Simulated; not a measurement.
Input:

Input:
```yaml
crystal:
  lattice:
    - [-2.9975813213, 2.9975813213, 2.412937547]
    - [2.9975813213, -2.9975813213, 2.412937547]
    - [2.9975813213, 2.9975813213, -2.412937547]
  atoms:
    - { symbol: Al, position: [0.6592638367, 0.1592638367, 0.8185276733] }
    - { symbol: Al, position: [0.8407361633, 0.6592638367, 0.5] }
    - { symbol: Al, position: [0.1592638367, 0.3407361633, 0.5] }
    - { symbol: Al, position: [0.3407361633, 0.8407361633, 0.1814723267] }
    - { symbol: Cu, position: [0.25, 0.25, 0.0] }
    - { symbol: Cu, position: [0.75, 0.75, 0.0] }
kpoints:
  mp_grid: { grid: [11, 11, 11] }
  band_path:
    path:
      - [[0.0, 0.0, 0.0], [0.0, 0.0, 0.5], [-0.5, 0.5, 0.5], [0.0, 0.0, 0.0], [0.4119907528, 0.4119907528, -0.4119907528]]  # Γ-X-M-Γ-Z
      - [[-0.4119907528, 0.5880092472, 0.4119907528], [-0.5, 0.5, 0.5]]  # Z_0-M
      - [[0.0, 0.0, 0.5], [0.25, 0.25, 0.25], [0.0, 0.5, 0.0], [0.0, 0.0, 0.0]]  # X-P-N-Γ
    npoints: 14
basis: { xc_grid: 2 }
hamiltonian:
  xc: pbesol
  pseudopotentials: { kind: paw }
scf:
  n_extra_bands: 12
  convergence: { dr2_threshold: 0.0000000001 }
  occupations: { method: gaussian, width: 0.1 }
checkpoint: { write: metal.run }
output:
  forces: true
  stress: true
  eigenvalues: true
  cutoff_correction: 700 eV
  dos:
    e_range: [-15.0, 12.0]
    de: 0.05
    nscf_kmesh: { grid: [17, 17, 17] }
    projected: { site_lists: { cell: [Al, Cu] } }
```

Output (shortened):

```
Pseudopotential: Al, paw, valence charge 3
Pseudopotential: Cu, paw, valence charge 19
Functional definition: PBEsol
Crystal: 6 atoms, lattice volume = 86.726 Å³
Basis set: ecut = 420 eV, 1681 PW (Γ), exchange–correlation on 72×72×72 points (8 copies of the dense FFT grid, shifted against one another)
Bands: 37, of which v1, the nominal top of the filled ones, is band 25 counted from 1 (24 counted from 0)
Symmetry: 16 space group operations
Space group: I4/mcm (ITA 140), of the structure as read, at distance tolerance 4.4e-5 Å
k-points: 126 of 1331
SCF iter   1: F=—  HF=-15276.792891 eV  |F-HF|=—  |Δ(HF+E_count)|=         —  Δρ=5.14e-3  dr2=1.31e-2  ethr=1.77e-3  ⟨swp⟩=6.8  Hψ=22271  notcnv=0  defer=197
preconditioner: auto → Kerker (q_TF=auto, 2.489 Å⁻¹)
SCF iter   2: F=—  HF=-15276.788329 eV  |F-HF|=—  |Δ(HF+E_count)|=   4.56e-3  Δρ=1.40e-3  dr2=4.41e-3  ethr=2.62e-5  ⟨swp⟩=2.2  Hψ=8079  notcnv=0  defer=242
SCF iter   3: F=—  HF=-15276.787717 eV  |F-HF|=—  |Δ(HF+E_count)|=   6.12e-4  Δρ=9.05e-4  dr2=1.73e-3  ethr=8.82e-6  ⟨swp⟩=1.0  Hψ=4034  notcnv=0  defer=242
SCF iter   4: F=—  HF=-15276.787284 eV  |F-HF|=—  |Δ(HF+E_count)|=   4.33e-4  Δρ=2.31e-4  dr2=1.43e-4  ethr=3.45e-6  ⟨swp⟩=2.0  Hψ=5191  notcnv=0  defer=242
SCF iter   5: F=—  HF=-15276.787249 eV  |F-HF|=—  |Δ(HF+E_count)|=   3.49e-5  Δρ=3.54e-5  dr2=3.21e-6  ethr=2.86e-7  ⟨swp⟩=2.1  Hψ=5527  notcnv=0  defer=242
SCF iter   6: F=—  HF=-15276.787249 eV  |F-HF|=—  |Δ(HF+E_count)|=   1.62e-8  Δρ=6.76e-6  dr2=3.51e-8  ethr=6.42e-9  ⟨swp⟩=2.0  Hψ=5997  notcnv=0  defer=242
SCF iter   7: F=—  HF=-15276.787249 eV  |F-HF|=—  |Δ(HF+E_count)|=   5.76e-9  Δρ=2.41e-6  dr2=4.07e-9  ethr=7.03e-11  ⟨swp⟩=2.7  Hψ=7137  notcnv=0  defer=242
SCF iter   8: F=—  HF=-15276.787249 eV  |F-HF|=—  |Δ(HF+E_count)|=  4.69e-10  Δρ=3.38e-7  dr2=9.20e-11  ethr=1.00e-12  ⟨swp⟩=8.8  Hψ=24864  notcnv=0
SCF iter   9: F=-15276.787249 eV  HF=-15276.787249 eV  |F-HF|=3.64e-12  |Δ(HF+E_count)|=  1.82e-11  Δρ=1.15e-7  dr2=8.50e-12  ethr=1.00e-12  ⟨swp⟩=4.0  Hψ=13389  notcnv=0
SCF 1 converged in 9 iterations: F = -15276.787249 eV  dr2 = 8.50e-12
NSCF: frozen V_eff on 115 k-points
NSCF: frozen V_eff on 405 k-points
SCF converged after 9 iterations
Free energy (F): -15276.787249 eV
Harris-Foulkes:  -15276.787249 eV  (|F-HF|=3.64e-12)
Internal energy: -15276.776314 eV  (E = F + TS)
E sigma→0 (E₀):  -15276.781782 eV
Entropy (-TS):   -0.010935 eV (-1.823 meV/atom)
Estimated correction to a cutoff of 700 eV: -0.006750 eV
Fermi energy:    10.687375 eV
--- Per-component energies (eV) ---
  E_band       = -917.309603
  E_kinetic    = 694.446073
  E_local      = -12365.260727  (includes V_loc(G=0)·N_el)
  E_nonlocal   = 813.134773
  E_hartree    = 5594.222836
  E_xc         = -339.061960
  E_vxc        = -351.963895  (∫ρ·V_xc dr)
  E_paw        = -5062.026768  (= ΣΔE_a)
  E_vpaw       = -896.111754  (= ΣTr[D̂ρ^β])
  E_aug_tail   = 0.000527  (compensation charges beyond the density's cutoff)
  E_ewald      = -4612.720029
  E_core_change = 0.488960  (= ΣΔE_core)
  E_smearing   = -0.010935  (= −TS)
  E_closure    = 0.000000  (closes the sum)
  Σ components = -15276.787249   (vs F -15276.787249, Δ=0.00e0)
  [band-id]    e_kinetic+e_local+e_nonlocal+2·e_hartree+e_vxc+e_vpaw+e_augmentation_tail = -917.309331   (vs E_band -917.309603, Δ=2.71e-4)
--- Forces (eV/Å), atoms counted from 1 ---
  atom   1  Al    -0.00001311    -0.00001311     0.00000000
  atom   2  Al    -0.00001311     0.00001311     0.00000000
  atom   3  Al     0.00001311    -0.00001311     0.00000000
  atom   4  Al     0.00001311     0.00001311     0.00000000
  atom   5  Cu     0.00000000     0.00000000     0.00000000
  atom   6  Cu     0.00000000     0.00000000     0.00000000
  max |Σ_I F_I| component: 1.91e-17 eV/Å
--- Stress (GPa, compression-positive) ---
       -0.001015       0.000000       0.000000
        0.000000      -0.001015       0.000000
        0.000000       0.000000      -0.000163
  P = ⅓ Tr σ = -0.0007 GPa (-0.007 kbar)
--- Band table (eV; the first three rows and the last of 126) ---
  k-point 0: bands = ["-102.8066", "-102.7963", "-60.3355", "-60.3355", "-60.3256", "-60.3256", "-60.3224", "-60.2140", "-0.3008", "5.2232", "5.4226", "5.4226", "5.4331", "6.3832", "6.5208", "6.8345", "7.1473", "7.4267", "7.4267", "7.6587", "7.6587", …
  k-point 1: bands = ["-102.8066", "-102.7963", "-60.3355", "-60.3355", "-60.3256", "-60.3255", "-60.3224", "-60.2140", "-0.2317", "5.1244", "5.4062", "5.4100", "5.4446", "6.3426", "6.5328", "6.8059", "7.0759", "7.0904", "7.4260", "7.4267", "7.7569", …
  k-point 2: bands = ["-102.8066", "-102.7963", "-60.3356", "-60.3355", "-60.3255", "-60.3255", "-60.3224", "-60.2140", "-0.0251", "4.6438", "5.3635", "5.4265", "5.5078", "6.2519", "6.5461", "6.5682", "6.6761", "6.9758", "7.4244", "7.4267", "8.0154", …
  k-point 125: bands = ["-102.8066", "-102.7963", "-60.3356", "-60.3356", "-60.3255", "-60.3255", "-60.3224", "-60.2140", "3.0097", "3.6023", "3.7791", "4.3099", "5.2450", "5.6761", "5.7356", "6.1249", "6.1887", "6.4742", "6.4747", "6.8114", "7.3306", …
```

Cost: roughly 100 core-seconds on shared cores.

Symmetry was held in the PBEsol relaxation. No spin polarisation was allowed.

Potentials: the later of the program's two PAW sets.

The program is a plane-wave DFT code.
